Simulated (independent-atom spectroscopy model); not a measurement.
Simulated without chemical shifts from Dirac-Slater cross sections, dipole angular factors and TPP-2M paths; analyser transmission is flat. The TPP-2M gap parameter is set to 0, which shortens the paths if the solid is an insulator. Listed are full shells bound by more than 14 eV, with kinetic energy above 150 eV and area above 1 % of the strongest (a doublet is listed only if both partners pass the cuts on binding and kinetic energy, and then whole if its stronger partner passes 1 %); Auger lines and the 2s levels of N, O and F are left out, and shallow levels are bands in real solids. Conditions: photon energy 1486.7 eV, 60° between source and analyser; density 7.549 g/cm³.

Problem. Every element of the compound shows at least one peak. Which elements are present, and in what ratio?

```
binding energy (eV)  relative intensity
               27.1                10.1
               28.5                 5.2
               32.1                15.8
               33.3                11.0
               50.6                 5.4
               95.6                24.4
              153.2                 7.1
              178.8                53.7
              181.1                37.0
              329.8                63.0
              343.5                32.0
              430.3                24.9
              528.2               100.0
              537.5                68.7
              766.4                50.9
              812.7                23.5
              940.0                14.9
```

In this model the signal per atom, relative to the largest, is 0.378 for the peak at 329.8, 1.00 for the peak at 528.2.

Solution. Zr₅Sb₃. Assignments: 27.1 Zr 4p3/2, 28.5 Zr 4p1/2, 32.1 Sb 4d5/2, 33.3 Sb 4d3/2, 50.6 Zr 4s, 95.6 Sb 4p, 153.2 Sb 4s, 178.8 Zr 3d5/2, 181.1 Zr 3d3/2, 329.8 Zr 3p3/2, 343.5 Zr 3p1/2, 430.3 Zr 3s, 528.2 Sb 3d5/2, 537.5 Sb 3d3/2, 766.4 Sb 3p3/2, 812.7 Sb 3p1/2, 940.0 Sb 3s. Intensity over signal per atom gives Zr 63.0/0.378 ≈ 170, Sb 100.0/1.00 ≈ 100, in the ratio 5 : 3.
